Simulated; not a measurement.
antiAuCu3-structured Ac3Si

Method: PBEsol, scalar-relativistic; no spin polarisation; PAW, 600 eV, Γ-centred 6×6×6 mesh, 0.05 eV Gaussian smearing; PAW files: the program's generated set soft_2.

```cif
data_structure
_symmetry_space_group_name_H-M 'Pm-3m'
_symmetry_Int_Tables_number 221
_cell_length_a 5.0572
_cell_length_b 5.0572
_cell_length_c 5.0572
_cell_angle_alpha 90.000
_cell_angle_beta 90.000
_cell_angle_gamma 90.000
_cell_volume 129.34
loop_
_atom_site_label
_atom_site_type_symbol
_atom_site_symmetry_multiplicity
_atom_site_Wyckoff_symbol
_atom_site_fract_x
_atom_site_fract_y
_atom_site_fract_z
_atom_site_occupancy
Ac1 Ac 3 c 0.00000 0.50000 0.50000 1
Si1 Si 1 a 0.00000 0.00000 0.00000 1
```

The start was a prototype's sites filled with these elements, not a measured cell.

The cell above was scaled in volume, its shape and atoms being fixed by the lattice's symmetry. Energies are counted from the cell above.

| V (Å³/atom) | ΔE (meV/atom) | P (GPa) |
| --- | --- | --- |
| 31.04 | 8.3 | 2.1 |
| 31.69 | 2.1 | 1.0 |
| 32.33 | 0.0 | 0.1 |
| 32.98 | ? | ? |
| 33.63 | 6.4 | -1.5 |

Q: Fill in the withheld row.

A: ΔE (meV/atom): 1.6, P (GPa): -0.8.

Q: What do the points give for the equilibrium volume, the bulk modulus and its pressure derivative (third-order Birch–Murnaghan)?

A: V0 = 32.37 Å³/atom, B0 = 45 GPa, B0′ isn't fixed: the energies give 4.5, and a fit of the pressures differs by over 0.35.

B0·V0 = 45.1 GPa × 32.37 Å³ = 9.11 eV/atom sets the scale: near the minimum ΔE ≈ ½ B0 V0 x², with x = V/V0 − 1, and a pressure of 0.5 GPa squeezes the volume by about 1 %. At the ends of the curve: x = −4.1 % predicts 7.7 meV/atom and the run gives 8.3; x = +3.9 % predicts 6.8 meV/atom and the run gives 6.4. Compression costs more and expansion less than the parabola says, since the crystal stiffens as it shrinks; B0′ measures that.

Scalar-relativistic only: spin–orbit splittings of the heavy atoms' levels are missing. The cell is a metal with an odd number of electrons, and spin polarisation wasn't tried.

Timing: 5 of the runs behind this (PBEsol single point; inputs of 4 atoms) took 3.7 to 16 s of wall time each (median 4.5 s), on 4 threads (processor not recorded). The program was a development build.
